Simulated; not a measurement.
SiB₂Mo₂:
```
SiB2Mo2
1.0
    1.53099    -5.59123     0.00000
    1.53099     5.59123     0.00000
    0.00000     0.00000     3.14114
Si Mo B
1 2 2
Direct
  0.00000   0.00000   0.00000
  0.36338   0.63662   0.50000
  0.63662   0.36338   0.50000
  0.20762   0.79238   0.00000
  0.79238   0.20762   0.00000
```

Relaxed with PBE. Special points in fractions of this cell's reciprocal vectors: Γ (0.000, 0.000, 0.000); Y (-0.500, 0.500, 0.000); C0 (-0.269, 0.731, 0.000); Σ0 (0.269, 0.269, 0.000); Z (0.000, 0.000, 0.500); A0 (0.269, 0.269, 0.500); E0 (-0.269, 0.731, 0.500); T (-0.500, 0.500, 0.500); S (0.000, 0.500, 0.000); R (0.000, 0.500, 0.500).

List the band energies nearest the Fermi level at these points for plane-wave PAW PBE.

In eV from the Fermi level; about four levels below and three above (degenerate sets whole), none deeper than 8.9 eV; points with the same levels are listed once.

| k | below | above |
|---|---|---|
| Γ | -4.13 -3.87 -3.77 -0.73 | 0.07 0.35 0.66 |
| Y | -4.08 -3.53 -1.49 -0.63 | 0.16 0.88 1.52 |
| C0 | -3.90 -3.89 -3.62 -0.68 | 0.02 0.11 1.12 |
| Z | -2.35 -2.07 -1.86 -0.58 | 0.44 1.51 1.53 |
| A0 | -4.97 -4.04 -0.68 -0.54 | 0.16 0.35 2.18 |
| T | -3.94 -1.78 -1.45 -1.41 | 1.49 1.88 2.12 |
| S | -3.86 -3.49 -0.63 -0.05 | 0.20 0.81 2.03 |
| R | -4.88 -4.00 -0.80 -0.60 | 0.21 0.50 2.21 |

Space group Cmmm. The start of the workflow was typed in or built on a structure type; neither database checked (COD, Materials Project) lists it. Its standing as an ambient phase is unchecked. The cell was relaxed with PBE under the symmetry of its start; its stability against distortions is not shown here. No spin polarisation was allowed. Scalar-relativistic: spin–orbit coupling is off unless named, which matters more the heavier the elements.

Potentials: the earlier of the program's two PAW sets.
